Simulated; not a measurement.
With plane-wave PAW r²SCAN, SnSe in the rock salt structure (Fm-3m) relaxes to a = 6.015 Å. Sn has 6 nearest neighbours from 3.01 Å (octahedral); Se has 6 nearest neighbours from 3.01 Å (octahedral). Its formation energy from the elements is -0.41 eV/atom, with no fitted shifts.

Electronic character: no gap, with almost no states at the Fermi level (zero-gap or semimetallic). HSE06 on the same cell shows 0.41 eV on the points of a 6×6×6 mesh alone, which doesn't establish a gap: a mesh can miss a band crossing between its points, and r²SCAN too shows 0.37 eV on its 12×12×12 mesh. Gap from r²SCAN with spin–orbit coupling: about 0.23 eV on the mesh and path.

An equation-of-state fit gives a bulk modulus of 52.9 GPa. Bader charges are Sn +0.92, Se -0.92 e.

The first step of the workflow began from a Materials Project structure, measured or hypothetical; the Crystallography Open Database files this formula in space group No. 225, but the cells were not matched. It is not the phase usual at ambient conditions (space group No. 62). Symmetry was held in the r²SCAN relaxation; its stability against distortions is not shown here. The references are the lowest solids computed at this level, not always the standard phases. Scalar-relativistic: spin–orbit coupling is off unless named, which matters more the heavier the elements.

Potentials: the later of the program's two PAW sets.
